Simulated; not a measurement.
Sr2CaWO6 in space group I4/m (No. 87; Pearson symbol tI20) at seven volumes, PBEsol (plane waves, PAW), shape and atoms relaxed at each. One row is withheld.

```json
[
 {"V (Å³/atom)": "12.400", "P (GPa)": "14.39", "gap on the k-mesh (eV)": "3.15"},
 {"V (Å³/atom)": "12.808", "P (GPa)": "8.76", "gap on the k-mesh (eV)": "3.13"},
 {"V (Å³/atom)": "13.217", "P (GPa)": "4.01", "gap on the k-mesh (eV)": "3.10"},
 {"V (Å³/atom)": "13.626", "P (GPa)": "-0.01", "gap on the k-mesh (eV)": "3.07"},
 {"V (Å³/atom)": "14.035", "P (GPa)": "-3.40", "gap on the k-mesh (eV)": "3.03"},
 {"V (Å³/atom)": "14.444", "P (GPa)": "?", "gap on the k-mesh (eV)": "?"},
 {"V (Å³/atom)": "14.852", "P (GPa)": "-8.64", "gap on the k-mesh (eV)": "2.97"}
]
```

Question: Fit the shown pressures and predict the withheld one.

Answer: P = (3/2)B₀(x^(7/2) − x^(5/2))[1 + (3/4)(B′ − 4)(x − 1)] with x = (V₀/V)^(2/3). Least squares on the six rows gives V₀ = 13.625 Å³/atom, B₀ = 123 GPa, B′ = 4.67. At V = 14.444, x = 0.9618 and P = -6.27 GPa. The run itself gave -6.25 GPa.

Question: Do the same for the gap.

Answer: A parabola in y = ln(V/V₀) gives E_g = 3.07 + (-1.0)y + (-1)y² eV; at y = 0.0584 that is 3.00 eV. The run gave 3.00 eV.

The first step of the workflow began from a Materials Project structure, measured or hypothetical; the Crystallography Open Database copy checked does not list it. COD files the formula under space group No. 14, so this cell is another polymorph or a model. Its standing as an ambient phase is unchecked. Symmetry was held in the PBEsol relaxation; its stability against distortions is not shown here. No spin polarisation was allowed. No Hubbard U is applied. Spin–orbit coupling is left out wherever it is not named.

Potentials: the later of the program's two PAW sets.
